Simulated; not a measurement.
Given:

CoPdO2:
```cif
data_CoO2Pd
_chemical_formula_sum 'Co1 Pd1 O2'
_space_group_name_H-M_alt 'P 1'
_space_group_IT_number 1
_cell_length_a 6.14131
_cell_length_b 6.14131
_cell_length_c 6.14131
_cell_angle_alpha 26.599
_cell_angle_beta 26.599
_cell_angle_gamma 26.599
loop_
_space_group_symop_operation_xyz
  'x, y, z'
loop_
_atom_site_label
_atom_site_type_symbol
_atom_site_fract_x
_atom_site_fract_y
_atom_site_fract_z
_atom_site_occupancy
Co1 Co 0.50000 0.50000 0.50000 1
Pd1 Pd 0.00000 0.00000 0.00000 1
O1 O 0.88730 0.88730 0.88730 1
O2 O 0.11270 0.11270 0.11270 1
```

This is the r²SCAN-relaxed structure.

Question: All from r²SCAN in a plane-wave PAW code, unless another level is named. Estimate the electronic character.

Answer: metallic (no gap).

Question: And the density of states at the Fermi level?

Answer: 0.13 states/eV per atom (mean over ±0.08 eV).

Question: Give the formation energy from the elements (no fitted shifts).

Answer: -1.05 eV/atom.

Question: Next, the gap with spin–orbit coupling?

Answer: none (metallic).

Space group R-3m. The cell was relaxed with r²SCAN under the symmetry of its start. The workflow began spin-polarised and lost its moments. No Hubbard U is applied. The compound may be a true metal, but semilocal functionals without U, or a wrong spin order, can also close a gap. The references are the lowest solids computed at this level, not always the standard phases (solids in place of the gases). Spin–orbit coupling is left out wherever it is not named.

Potentials: the earlier of the program's two PAW sets. The files were generated under PBE; for other functionals the program regenerates the frozen cores, and for LDA and PBEsol the local potential too.
